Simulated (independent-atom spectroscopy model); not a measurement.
**X-ray reflectivity of Ti / MgO**

Model calculation of the specular X-ray reflectivity by Parratt recursion with Névot-Croce roughness and Henke factors; no beam divergence or background; θ is the grazing angle of incidence, not 2θ. Photon energy 8047.8 eV; layers from the top.

| layer | density (g/cm³) | thickness (nm) | roughness of its top (nm) |
| --- | --- | --- | --- |
| Ti | 4.44 | 1.81 | 0.6 |
| MgO | 3.58 | substrate | 0.39 |

(θ (°), log₁₀ R): (0.100, -0.02), (0.150, -0.03), (0.200, -0.04), (0.250, -0.06), (0.300, -0.79), (0.350, -1.31), (0.400, -1.65), (0.450, -1.92), (0.500, -2.14), (0.550, -2.34), (0.600, -2.51), (0.650, -2.67), (0.700, -2.81), (0.750, -2.94), (0.800, -3.06), (0.850, -3.18), (0.900, -3.29), (0.950, -3.40), (1.000, -3.51), (1.050, -3.61), (1.100, -3.71), (1.150, -3.82), (1.200, -3.92), (1.250, -4.02), (1.300, -4.12), (1.350, -4.22), (1.400, -4.32), (1.450, -4.42), (1.500, -4.53), (1.550, -4.63), (1.600, -4.74), (1.650, -4.85), (1.700, -4.96), (1.750, -5.08), (1.800, -5.20), (1.850, -5.32), (1.900, -5.44), (1.950, -5.57), (2.000, -5.71), (2.050, -5.85)

The reflectivity stays below one half from 0.3° on. Away from its ends the grid shows no minima deeper than 0.02 in log₁₀ R, and log₁₀ R is -5.8 at 2.05°.
